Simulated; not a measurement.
LiTiSe2:
Space group P-3m1 (No. 164); a = b = 3.554 Å, c = 6.335 Å, α = β = 90.00°, γ = 120.00°

```csv
atom,site,symmetry,x,y,z
Se,2d,3m.,0.3333,0.6667,0.2459
Ti,1a,-3m.,0.0000,0.0000,0.0000
Li,1b,-3m.,0.0000,0.0000,0.5000
```

Relaxed at zero pressure with plane-wave PAW PBE+D3(BJ).

**Question.** The volume is raised by 6 % and shape and atoms relax at that volume. What pressure results, and how do the axes share the change?

**Answer.** -3.2 GPa; a 1.7 %, b 1.7 %, c 2.5 %; the energy rises by 11 meV/atom.

**Question.** Give the new structure.

**Answer.** 
Space group P-3m1 (No. 164); a = b = 3.615 Å, c = 6.492 Å, α = β = 90.00°, γ = 120.00°

| atom | site | symmetry | x | y | z |
|---|---|---|---|---|---|
| Se | 2d | 3m. | 0.3333 | 0.6667 | 0.2399 |
| Ti | 1a | -3m. | 0.0000 | 0.0000 | 0.0000 |
| Li | 1b | -3m. | 0.0000 | 0.0000 | 0.5000 |

The phase is kept; no other phase was compared at this pressure.

A made-up cell: these elements were put on the sites of a structure type; the Crystallography Open Database copy checked does not list it. Its standing as an ambient phase is unchecked. The PBE+D3(BJ) relaxation kept the symmetry of its start; of distortions, only those at the zone centre were tested. No spin polarisation was allowed.

Potentials: the later of the program's two PAW sets.
